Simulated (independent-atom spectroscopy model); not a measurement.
# Microprobe k-ratios of BaNaDyWO₆

Material: BaNaDyWO₆, density 6.748 g/cm³ (from a DFT-relaxed cell). Simulated microprobe data: single-scattering Monte Carlo (8000 tracks, Dirac elastic cross sections, Joy-Luo stopping), k-ratios against notional pure-element standards, absorption on the way out, no fluorescence or Coster-Kronig feeding. H to Be give no line. Absorption of lines under 1 keV comes from tables that are poor there, so their k-ratios are uncertain by tens of per cent; lines near an edge of the matrix are ill-defined too.

Beam 15 keV at normal incidence, take-off angle 40°.

```
 line  mass share (%)  k-ratio  k / mass fraction  escaping fraction  mean depth (nm)
Ba Lα            22.8    0.202               0.89               0.90              220
Na Kα             3.8   0.0221               0.58               0.39              280
Dy Lα            27.0    0.235               0.87               0.95              190
 W Mα            30.5    0.205               0.67               0.56              260
 O Kα            15.9   0.0910               0.57               0.28              290
```

Run: 0.71 s of CPU time on 1 thread of Intel(R) Xeon(R) Processor @ 2.60GHz (shared host), peak memory 0.87 GiB. The time includes the standards where they had not yet been cached.
